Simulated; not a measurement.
A relaxed structure of La. These are PBE (plane waves to 420 eV, PAW, scalar-relativistic) values and carry that method's errors.

```xyz
2
Lattice="3.7680 0.0000 0.0000 -1.8840 3.2631 0.0000 0.0000 0.0000 6.1183" Properties=species:S:1:pos:R:3 pbc="T T T"
La     0.0000     2.1754     4.5887
La     1.8840     1.0877     1.5296
```

Q: Find the space group and the Wyckoff positions (tolerance 0.01 Å).

A: Space group P6₃/mmc (No. 194); a = b = 3.7680 Å, c = 6.1183 Å, α = β = 90.00°, γ = 120.00°

```tsv
atom	site	symmetry	x	y	z
La	2d	-6m2	0.6667	0.3333	0.2500
```

This is the AFLOW prototype A_hP2_194_c (A3, as in Mg). La's own stable form at ambient conditions is double hcp, so this cell is a hypothetical one.

| Quantity | Value |
|---|---|
| Volume per atom | 37.61 Å³ |
| Band gap | zero (metallic) |
| Density of states at the Fermi level | about 2.1 states/eV/atom (0.05 eV Fermi–Dirac broadening, 14×14×8 k-mesh) |

No spin polarisation in the result.

The run could not lose the symmetry of its start.

It was reached from a disturbed copy of a I4/mmm (No. 139) cell (AFLOW prototype A_tI2_139_a (A_a)), against which it lies -0.06 eV/atom.
